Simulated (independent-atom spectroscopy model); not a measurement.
# X-ray reflectivity of BaTiO₃ / HfO₂ / Si

Simulated: specular X-ray reflectivity by Parratt recursion with Névot-Croce roughness and Henke factors; no beam divergence or background; θ is the grazing angle of incidence, not 2θ. Photon energy 17479.3 eV; layers from the top.

| layer | density (g/cm³) | thickness (nm) | roughness of its top (nm) |
| --- | --- | --- | --- |
| BaTiO₃ | 5.78 | 5.87 | 0.16 |
| HfO₂ | 9.43 | 47.2 | 0.75 |
| Si | 2.33 | substrate | 0.82 |

```tsv
θ (°)	log₁₀ R
0.06	-0.01
0.07	-0.01
0.08	-0.02
0.09	-0.02
0.1	-0.02
0.11	-0.03
0.12	-0.03
0.13	-0.04
0.14	-0.05
0.15	-0.06
0.16	-0.09
0.17	-0.13
0.18	-0.24
0.19	-0.62
0.2	-1.22
0.21	-1.52
0.22	-2.98
0.23	-2.25
0.24	-3.22
0.25	-2.14
0.26	-3.08
0.27	-2.19
0.28	-1.99
0.29	-2.73
0.3	-2.10
0.31	-1.95
0.32	-2.49
0.33	-2.26
0.34	-2.00
0.35	-2.34
0.36	-2.56
0.37	-2.17
0.38	-2.29
0.39	-2.80
0.4	-2.50
0.41	-2.38
0.42	-2.77
0.43	-3.00
0.44	-2.64
0.45	-2.77
0.46	-3.40
0.47	-3.11
0.48	-2.94
0.49	-3.36
0.5	-3.81
0.51	-3.26
0.52	-3.36
0.53	-4.19
0.54	-3.65
0.55	-3.42
```

The reflectivity stays below one half from 0.19° on. Away from its ends the grid shows 11 minima deeper than 0.02 in log₁₀ R, and log₁₀ R is -3.4 at 0.55°. Above the critical angle this step would barely resolve the fastest fringes.
